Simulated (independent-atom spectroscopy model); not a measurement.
# Microprobe k-ratios of KGaH₄

Material: KGaH₄, density 2.097 g/cm³ (from a DFT-relaxed cell). k-ratios are calculated against notional pure-element standards by Monte Carlo with 8000 tracks; absorption is included, secondary fluorescence is not, and H to Be give no line.

Beam 20 keV at normal incidence, take-off angle 40°.

```tsv
line	mass share (%)	k-ratio	k / mass fraction	escaping fraction	mean depth (nm)
K Kα	34.6	0.310	0.89	0.83	1200
Ga Kα	61.8	0.543	0.88	0.98	910
```

Run: 0.82 s of CPU time on 1 thread of Intel(R) Xeon(R) Processor @ 2.60GHz (shared host), peak memory 0.87 GiB. The time includes the standards where they had not yet been cached.
